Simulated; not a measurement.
Rb2NaFeF6:
```cif
data_F6FeNaRb2
_chemical_formula_sum 'Rb2 Na1 Fe1 F6'
_space_group_name_H-M_alt 'P 1'
_space_group_IT_number 1
_cell_length_a 5.96686
_cell_length_b 5.96686
_cell_length_c 5.96686
_cell_angle_alpha 60.000
_cell_angle_beta 60.000
_cell_angle_gamma 60.000
loop_
_space_group_symop_operation_xyz
  'x, y, z'
loop_
_atom_site_label
_atom_site_type_symbol
_atom_site_fract_x
_atom_site_fract_y
_atom_site_fract_z
_atom_site_occupancy
Rb1 Rb 0.75000 0.75000 0.75000 1
Rb2 Rb 0.25000 0.25000 0.25000 1
Na1 Na 0.50000 0.50000 0.50000 1
Fe1 Fe 0.00000 0.00000 0.00000 1
F1 F 0.76954 0.23046 0.76954 1
F2 F 0.23046 0.76954 0.23046 1
F3 F 0.76954 0.23046 0.23046 1
F4 F 0.23046 0.76954 0.76954 1
F5 F 0.76954 0.76954 0.23046 1
F6 F 0.23046 0.23046 0.76954 1
```
The run started spin-polarised and ended ferromagnetic, with 5.0 μB per cell.

Relaxed with r²SCAN.

Question: Which orbitals make up the states near the band edges in r²SCAN (plane waves, PAW)?

Answer: Top 1 eV of the valence band: F 2p 61 %, Fe 3d 37 %. Bottom 1 eV of the conduction band: Fe 3d 89 %, F 2p 10 %. Projections are on Löwdin-orthogonalised atomic valence shells; empty p or d shells of many metals are not among them.

Question: Tabulate the density of states.

Answer: States/eV per cell of 10 atoms, in 0.25 eV bins, energy from the valence-band maximum.

| E (eV) | total | F 2p | Fe 3d | Rb 4p |
|---|---|---|---|---|
| -7.89 | 23.06 | 0.46 | 0.04 | 22.42 |
| -7.64 | 0.00 | 0.00 | 0.00 | 0.00 |
| -7.39 | 0.00 | 0.00 | 0.00 | 0.00 |
| -7.14 | 0.00 | 0.00 | 0.00 | 0.00 |
| -6.89 | 0.00 | 0.00 | 0.00 | 0.00 |
| -6.64 | 0.00 | 0.00 | 0.00 | 0.00 |
| -6.39 | 0.00 | 0.00 | 0.00 | 0.00 |
| -6.14 | 0.00 | 0.00 | 0.00 | 0.00 |
| -5.89 | 0.00 | 0.00 | 0.00 | 0.00 |
| -5.64 | 1.15 | 0.46 | 0.64 | 0.01 |
| -5.39 | 6.85 | 2.60 | 4.02 | 0.02 |
| -5.14 | 0.00 | 0.00 | 0.00 | 0.00 |
| -4.89 | 3.97 | 1.92 | 1.84 | 0.02 |
| -4.64 | 12.21 | 4.94 | 6.57 | 0.28 |
| -4.39 | 2.11 | 1.83 | 0.01 | 0.00 |
| -4.14 | 1.71 | 1.49 | 0.01 | 0.00 |
| -3.89 | 2.61 | 2.26 | 0.24 | 0.01 |
| -3.64 | 7.41 | 6.77 | 0.38 | 0.05 |
| -3.39 | 15.31 | 13.69 | 1.19 | 0.10 |
| -3.14 | 12.68 | 11.70 | 0.52 | 0.16 |
| -2.89 | 5.99 | 5.10 | 0.63 | 0.22 |
| -2.64 | 0.67 | 0.62 | 0.01 | 0.00 |
| -2.39 | 11.33 | 10.75 | 0.19 | 0.11 |
| -2.14 | 23.57 | 22.65 | 0.31 | 0.25 |
| -1.89 | 28.06 | 25.61 | 1.96 | 0.21 |
| -1.64 | 18.47 | 17.18 | 1.07 | 0.11 |
| -1.39 | 1.89 | 1.88 | 0.00 | 0.00 |
| -1.14 | 0.00 | 0.00 | 0.00 | 0.00 |
| -0.89 | 0.00 | 0.00 | 0.00 | 0.00 |
| -0.64 | 0.00 | 0.00 | 0.00 | 0.00 |
| -0.39 | 0.85 | 0.48 | 0.33 | 0.00 |
| -0.14 | 6.47 | 3.96 | 2.37 | 0.00 |
| 0.11 | 0.68 | 0.42 | 0.24 | 0.00 |
| 0.36 | 0.00 | 0.00 | 0.00 | 0.00 |
| 0.61 | 0.00 | 0.00 | 0.00 | 0.00 |
| 0.86 | 0.00 | 0.00 | 0.00 | 0.00 |
| 1.11 | 0.00 | 0.00 | 0.00 | 0.00 |
| 1.36 | 0.00 | 0.00 | 0.00 | 0.00 |
| 1.61 | 0.00 | 0.00 | 0.00 | 0.00 |
| 1.86 | 0.00 | 0.00 | 0.00 | 0.00 |
| 2.11 | 0.00 | 0.00 | 0.00 | 0.00 |
| 2.36 | 0.00 | 0.00 | 0.00 | 0.00 |
| 2.61 | 0.00 | 0.00 | 0.00 | 0.00 |
| 2.86 | 12.00 | 1.24 | 10.68 | 0.00 |
| 3.11 | 0.00 | 0.00 | 0.00 | 0.00 |
| 3.36 | 0.00 | 0.00 | 0.00 | 0.00 |
| 3.61 | 0.00 | 0.00 | 0.00 | 0.00 |
| 3.86 | 0.00 | 0.00 | 0.00 | 0.00 |
| 4.11 | 1.82 | 0.35 | 1.37 | 0.00 |
| 4.36 | 6.18 | 1.39 | 4.62 | 0.00 |
| 4.61 | 0.00 | 0.00 | 0.00 | 0.00 |
| 4.86 | 0.00 | 0.00 | 0.00 | 0.00 |
| 5.11 | 0.00 | 0.00 | 0.00 | 0.00 |
| 5.36 | 0.00 | 0.00 | 0.00 | 0.00 |
| 5.61 | 0.00 | 0.00 | 0.00 | 0.00 |
| 5.86 | 0.00 | 0.00 | 0.00 | 0.00 |
| 6.11 | 0.00 | 0.00 | 0.00 | 0.00 |
| 6.36 | 0.00 | 0.00 | 0.00 | 0.00 |
| 6.61 | 0.07 | 0.00 | 0.00 | 0.00 |
| 6.86 | 0.21 | 0.00 | 0.00 | 0.00 |
| 7.11 | 0.32 | 0.01 | 0.00 | 0.00 |
| 7.36 | 0.42 | 0.02 | 0.00 | 0.00 |
| 7.61 | 0.52 | 0.03 | 0.00 | 0.01 |

Space group Fm-3m. The workflow started from a Materials Project entry (that database holds measured and hypothetical structures alike); the Crystallography Open Database files this formula in space group No. 225, but the cells were not matched. Whether it is the stable phase at ambient conditions was not checked. Symmetry was held in the r²SCAN relaxation; whether a distortion lowers the energy is not shown. The final state is ferromagnetic, chosen from 3 collinear starts compared on coarse meshes (ties went to the first, and starts can fall back to one state), not a proven ground state. Other orbital occupations within this spin state were not tried. No Hubbard U is applied. Scalar-relativistic: spin–orbit coupling is off unless named, which matters more the heavier the elements.

Potentials: the later of the program's two PAW sets.
